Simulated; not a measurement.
AlCu (space group C2/m)

```
CELL_PARAMETERS angstrom
      4.06181     0.00000     0.00000
     -2.02843     5.96940     0.00000
     -2.02914    -2.05941     5.61310
ATOMIC_POSITIONS crystal
  Al 0.00000 0.50000 0.50000
  Al 0.69525 0.85067 0.53995
  Al 0.30475 0.14933 0.46005
  Al 0.38288 0.76058 0.00513
  Al 0.61712 0.23942 0.99487
  Cu 0.00000 0.00000 0.00000
  Cu 0.01906 0.27692 0.76097
  Cu 0.98094 0.72308 0.23903
  Cu 0.33657 0.44624 0.22723
  Cu 0.66343 0.55376 0.77277
```

The volume is varied about the relaxed value V₀ at fixed cell shape. The atoms relax within the cell's symmetry.

Level of theory: PBEsol (plane waves to 420 eV, PAW, scalar-relativistic). k mesh 12×7×7 (Γ-centred), Fermi-Dirac smearing 0.05 eV. Energies are smeared free energies. Stress and pressure are positive under compression. With the shape held, the modulus is that of even scaling; a crystal free to change shape is softer. AlCu is run without spin polarisation. AlCu was relaxed with its symmetry unable to fall. The relaxation of AlCu began in P-1 and ended in this group. The zero of ΔE is the relaxed starting cell. The last digit holds for this mesh only.

| V (Å³/atom) | ΔE (meV/atom) |
|---|---|
| 12.793 | 21.7 |
| 12.957 | 13.5 |
| 13.120 | 7.4 |
| 13.283 | 3.2 |
| 13.447 | 0.8 |
| 13.610 | 0.0 |
| 13.773 | 0.8 |
| 13.936 | 3.0 |
| 14.100 | withheld |
| 14.263 | 11.4 |
| 14.426 | 17.4 |

Fit a third-order Birch-Murnaghan form (E₀, V₀, B₀, B₀′ free) to the given rows and predict ΔE at V = 14.100.

Least squares on the 10 given rows: ΔE = E₀ + (9V₀B₀/16)·y²·[2 + (B₀′ − 4)y], y = (V₀/V)^(2/3) − 1, with V₀ = 13.607 Å³/atom, B₀ = 126.6 GPa (160.2 GPa = 1 eV/Å³; the term in eV is multiplied by 1000), B₀′ = 4.79, E₀ = 0.01 meV/atom; root-mean-square residual 0.01 meV/atom. At 14.100 the fit gives 6.6 meV/atom; the calculation gives 6.5 meV/atom, so the interpolation is off by 0.1 (+1.5 %). For the pressure the fit gives -4.1 GPa against the computed -4.1 GPa.

(Under strain, the slope of the energy per volume gives the stress and its curvature an elastic modulus.)
